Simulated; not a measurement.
Computed Hubbard U of BaEuS$_{2}$ under several protocols (linear response)

```cif
data_structure
_symmetry_space_group_name_H-M 'P4/mmm'
_symmetry_Int_Tables_number 123
_cell_length_a 4.4220
_cell_length_b 4.4220
_cell_length_c 6.2552
_cell_angle_alpha 90.000
_cell_angle_beta 90.000
_cell_angle_gamma 90.000
_cell_volume 122.31
loop_
_atom_site_label
_atom_site_type_symbol
_atom_site_symmetry_multiplicity
_atom_site_Wyckoff_symbol
_atom_site_fract_x
_atom_site_fract_y
_atom_site_fract_z
_atom_site_occupancy
Ba1 Ba 1 a 0.00000 0.00000 0.00000 1
Eu1 Eu 1 d 0.50000 0.50000 0.50000 1
S1 S 1 b 0.00000 0.00000 0.50000 1
S2 S 1 c 0.50000 0.50000 0.00000 1
```

Plane waves and PAW, scalar-relativistic (no spin–orbit coupling), 4×4×4 or 6×6×6 k-mesh, space group P4/mmm; spin: collinear, parallel start. U acts on the Eu 4f shell and is computed by perturbation theory on the q mesh given, once.

Problem. Which U does each protocol give?

Solution. 
```
k-mesh  functional      mode  start  q mesh                          projectors  cutoff (eV)       U (eV)  occupation in the last response cycle  gap with U  largest moment with U (μB)
 4×4×4         PBE  one shot  U = 0   2×2×2  all electron orthogonalised atomic          420  Eu 4f: 7.54                                   6.92     1.82 eV                        6.91
 6×6×6         PBE  one shot  U = 0   3×3×3  all electron orthogonalised atomic          420  Eu 4f: 7.59                                   6.93     1.83 eV                        6.91
 4×4×4         PBE  one shot  U = 0   2×2×2                              atomic          420  Eu 4f: 8.75                                   6.92     1.84 eV                        6.92
```

U is the difference of the inverse responses of the shell's occupation to a shift of its level, χ0⁻¹ − χ⁻¹. For the run that gives 7.54 eV: 1/(-0.7125) − 1/(-0.1115) = -1.40 + 8.97 = 7.57 eV (rounding, and the run's inverting the responses of all sites together, shift the last digit). χ0 is the response at fixed potentials; the self-consistent χ is smaller in size, because the electrons' repulsion opposes the change. With all else alike, changing the projectors from all electron orthogonalised atomic to atomic moves U by +1.21 eV. The values for Eu 4f spread over 1.2 eV, so a U holds for its own projectors and protocol alone. Of 5 runs of this kind 2 are left out: 1 didn't converge, 1 is in doubt (a U out of range, a response too weak to invert, a state that may not be the lowest or a known fault).

Caveats: near a full or half-full shell U depends strongly on the state from which it is measured; only parallel moments were run, and the real order may differ; the q mesh was changed only together with the k-mesh, which moved U by 0.05 eV; the structure was taken from the Materials Project database, whose cells are computed, and wasn't matched to a measured crystal.

Run times: 3 timed runs behind this (inputs of 4 atoms) took 73 s to 4.5 min of wall time each, on 4 threads of Arm Neoverse V1. Launch command: `dft run input.yaml --threads 4 --pin off --max-ram 6144MiB --backend cpu --events-out ev --progress --plain --runs-dir out`. The hosts were shared, so the times are rough. The program was a development build.
